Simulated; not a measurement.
How far is this Ta2Ni from the hull?

All numbers below come from DFT PBE, scalar-relativistic, plane waves, PAW. All cells share a 420 eV cutoff and Γ-centred k meshes spaced at most about 0.3 Å⁻¹ (about 0.25 or finer for metals, 2π included). No spin polarisation.

Energies over the elements count from the elements' standard structures at the same level, with no fitted energy shifts.

Temperature and zero-point effects are left out. These runs have no spin–orbit coupling, which can matter for Ta.

The competitors are the elements and 4 reference phases of this chemical system (from databases or known types: Ta2Ni, TaNi, TaNi2, TaNi3), relaxed at the same level; other known phases may be missing.

The candidate was reached from: random cell.

```cif
data_structure
_symmetry_space_group_name_H-M 'P 1'
_symmetry_Int_Tables_number 1
_cell_length_a 4.4933
_cell_length_b 4.4933
_cell_length_c 2.6904
_cell_angle_alpha 90.000
_cell_angle_beta 90.000
_cell_angle_gamma 114.216
_cell_volume 49.54
loop_
_atom_site_label
_atom_site_type_symbol
_atom_site_fract_x
_atom_site_fract_y
_atom_site_fract_z
_atom_site_occupancy
Ta1 Ta 0.31330 0.68670 0.50000 1
Ta2 Ta 0.68670 0.31330 0.50000 1
Ni1 Ni 0.00000 0.00000 0.00000 1
```

**Question.** Is it stable, and against what?

**Answer.** Not the lowest form: another structure of the same formula lies lower. Its formation energy is 0.446 eV/atom. The lowest competing phase at this composition is this:

```tsv
phase	space group	source	share of atoms	ΔE_f (eV/atom)
Ta2Ni	I4/mcm (No. 140)	COD	1.0000	-0.248
```

The candidate lies 0.69 eV/atom above this phase. The candidate matches no cell in the subsets of the Crystallography Open Database and the Materials Project at hand. A phase this far over the hull is unlikely to be made.
